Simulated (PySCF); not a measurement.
A singlet cation has these computed properties:

```
Property                                                                                             Result
-----------------------------------------------------------------------------------------------  ----------
mean static polarisability (PBE/def2-TZVPD, PySCF; gas phase, geometry PBE0-D3(BJ)/def2-SVP)     41.8 bohr³
highest occupied level (PBE/def2-TZVPD, PySCF; gas phase, geometry PBE0-D3(BJ)/def2-SVP)          -13.49 eV
orbital gap (PBE/def2-TZVPD, PySCF; gas phase, geometry PBE0-D3(BJ)/def2-SVP)                       3.01 eV
highest occupied level (r2SCAN/def2-TZVPD, PySCF; gas phase, geometry PBE0-D3(BJ)/def2-SVP)       -13.80 eV
orbital gap (r2SCAN/def2-TZVPD, PySCF; gas phase, geometry PBE0-D3(BJ)/def2-SVP)                    3.44 eV
mean static polarisability (r2SCAN/def2-TZVPD, PySCF; gas phase, geometry PBE0-D3(BJ)/def2-SVP)  40.6 bohr³
```

Q: To which candidate do these values belong?
A) I2Sb+ (SMILES [I][Sb+][I])
B) CH2F+ (SMILES [CH2+]F)
C) CF2I+ (SMILES F[C+](F)I)
D) CHI2+ (SMILES I[CH+]I)

A: C, CF2I+ (SMILES F[C+](F)I). The others differ: CH2F+ (SMILES [CH2+]F) has mean static polarisability 10.8 bohr³ (PBE/def2-TZVPD, PySCF; gas phase, geometry PBE0-D3(BJ)/def2-TZVPD) and orbital gap 4.79 eV (PBE/def2-TZVPD, PySCF; gas phase, geometry PBE0-D3(BJ)/def2-TZVPD); CHI2+ (SMILES I[CH+]I) has mean static polarisability 78.4 bohr³ (PBE/def2-TZVPD, PySCF; gas phase, geometry PBE-D3(BJ)/def2-SVP) and orbital gap 1.94 eV (PBE/def2-TZVPD, PySCF; gas phase, geometry PBE-D3(BJ)/def2-SVP); I2Sb+ (SMILES [I][Sb+][I]) has mean static polarisability 108 bohr³ (PBE/def2-TZVPD, PySCF) and orbital gap 1.61 eV (PBE/def2-TZVPD, PySCF).
